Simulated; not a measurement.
ZrAg (rock salt, space group No. 225) at seven volumes, DFT-PBEsol with PAW potentials, scaled uniformly. One row is withheld.

```csv
V (Å³/atom),P (GPa)
19.810,?
20.463,7.30
21.116,3.35
21.769,0.00
22.422,-2.84
23.075,-5.25
23.728,-7.29
```

Problem. Fit the shown pressures and predict the withheld one.

Solution. P = (3/2)B₀(x^(7/2) − x^(5/2))[1 + (3/4)(B′ − 4)(x − 1)] with x = (V₀/V)^(2/3). Least squares on the six rows gives V₀ = 21.769 Å³/atom, B₀ = 103 GPa, B′ = 4.50. At V = 19.810, x = 1.0649 and P = 12.02 GPa. The run itself gave 11.96 GPa.

Space group Fm-3m (rock salt). The start of the workflow was typed in or built on a structure type; neither database checked (COD, Materials Project) lists it. COD files the formula under space group No. 129, so this cell is another polymorph or a model. Whether it is the stable phase at ambient conditions was not checked. Symmetry was held in the PBEsol relaxation. At this level the phase is mechanically unstable. No spin polarisation was allowed. Its formation energy is positive at this level, so the cell may be metastable or incomplete.

Potentials: the earlier of the program's two PAW sets. The files were generated under PBE; for other functionals the program regenerates the frozen cores, and for LDA and PBEsol the local potential too.
